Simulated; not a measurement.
Ta2O5 (space group Pmmm)

```
CELL_PARAMETERS angstrom
      3.67004     0.00000     0.00000
      0.00000     3.85904     0.00000
      0.00000     0.00000     6.43317
ATOMIC_POSITIONS crystal
  Ta 0.50000 0.00000 0.50000
  Ta 0.00000 0.00000 0.00000
  O  0.50000 0.50000 0.50000
  O  0.00000 0.00000 0.67925
  O  0.00000 0.00000 0.32075
  O  0.00000 0.50000 0.00000
  O  0.50000 0.00000 0.00000
```

The slice is a (001) plane (indices of the conventional cell) through the point (0.500, 0.000, 0.500) (fractional), spanned by u = [100] and v = [010] in vectors of this cell: u (3.67 Å) and v (3.86 Å, at 90° to u). It covers one period; positions are fractions (u, v).

Calculation: PBEsol (plane waves to 420 eV, PAW, scalar-relativistic). k mesh 9×9×5. Near the nuclei the fields are pseudised (PAW); where an atom keeps semicore shells as valence, they peak there. Spin-orbit coupling is left out, though Ta is heavy. Ta2O5 is run without spin polarisation. Ta2O5 was relaxed with its symmetry unable to fall. This structure of Ta2O5 comes from the Materials Project and wasn't matched to a measured cell, so whether it has been observed is unchecked.

Q: Around which element is the density of the lowest conduction band (whole band as if filled, smooth part) largest on this plane?

A: Ta. Mean over a disc round each atom, of radius 0.45 times the shortest bond: Ta 0.191, O 0.002 e/Å³.

Q: What is the ELF at the density minimum of the shortest Ta–O line in this plane (1.93 Å)?

A: 0.3.

Q: Predict the map of the valence electron density on the slice.

A: 
```
v \ u  0.00  0.11  0.21  0.32  0.42  0.53  0.63  0.74  0.84  0.95
-----  ----  ----  ----  ----  ----  ----  ----  ----  ----  ----
0.90    0.7   0.6   0.0  -0.6  -0.7  -0.7  -0.7  -0.4   0.4   0.7
0.75    0.0  -0.2  -0.6  -1.0  -1.1  -1.1  -1.1  -0.8  -0.4   0.0
0.60    0.7   0.4  -0.3  -0.9  -1.5  -1.6  -1.2  -0.6   0.1   0.6
0.45    0.8   0.6  -0.1  -0.9  -1.5  -1.7  -1.2  -0.5   0.3   0.8
0.30    0.1  -0.1  -0.5  -1.0  -1.3  -1.3  -1.2  -0.8  -0.3   0.0
0.15    0.6   0.4  -0.2  -0.7  -0.8  -0.8  -0.8  -0.6   0.1   0.5
0.00    0.5   0.7   0.2  -0.5  -0.6  -0.5  -0.6  -0.2   0.5   0.6
```

Values: log₁₀ of the valence density in e/Å³. The scale is logarithmic, as a density can span decades between atoms and voids.
